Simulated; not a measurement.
## How the vibrations of TaAl$_{3}$ change with volume

Theory: DFT LDA, scalar-relativistic, plane waves, PAW. Plane waves to 420 eV; Γ-centred k mesh 16×16×16; Fermi-Dirac smearing of 0.15 eV. No spin polarisation. Phonons by linear response, acoustic sum rule imposed.

The cell, relaxed at this level:
Space group I4/mmm (No. 139). a = 3.797 Å, b = 3.797 Å, c = 8.444 Å, α = 90.00°, β = 90.00°, γ = 90.00°
```json
{"atom": "Ta", "site": "2b", "symmetry": "4/mmm", "x": "0.5000", "y": "0.5000", "z": "0.0000"}
{"atom": "Al", "site": "2a", "symmetry": "4/mmm", "x": "0.0000", "y": "0.0000", "z": "0.0000"}
{"atom": "Al", "site": "4d", "symmetry": "-4m2", "x": "0.0000", "y": "0.5000", "z": "0.2500"}
```

In a metal, frequencies depend on the k mesh and the smearing, soft modes most. Spin–orbit coupling is left out, which can shift energies with elements as heavy as these.

Cells at 0.98 and 1.02 times the equilibrium volume were relaxed in shape and atoms as far as symmetry leaves them free; γ = −d ln ν / d ln V, modes matched by rank.

Question: Give the optical frequencies at Γ (cm⁻¹) at the three volumes and the mode Grüneisen parameters.

Answer:
| 0.98 V | V | 1.02 V | γ | degeneracy |
| --- | --- | --- | --- | --- |
| 169 | 164 | 159 | 1.50 | 1 |
| 217 | 210 | 202 | 1.80 | 2 |
| 298 | 289 | 279 | 1.68 | 1 |
| 329 | 316 | 304 | 1.98 | 1 |
| 350 | 338 | 327 | 1.63 | 2 |
| 375 | 363 | 352 | 1.59 | 2 |

Question: What pressures hold the two strained cells, and what bulk modulus follows?

Answer: 3.03 GPa at 0.98 V and -2.73 GPa at 1.02 V, so B = −dP/d ln V ≈ 144 GPa.

Wall-clock times, where recorded: LDA cell relaxation (4 atoms), 82 s; LDA fixed-volume relaxation (2 runs, 4 atoms), 80 to 92 s each; LDA phonon run (3 runs), 7.7 to 8 min each. They ran on one thread of Arm Neoverse V1. Launch command: `dft run input.yaml --threads 1 --pin off --max-ram 3072MiB --backend cpu --events-out ev --progress --plain --runs-dir out`. Each time covers all that its run computed. The hosts were shared, so the times are rough. The program was a development build.
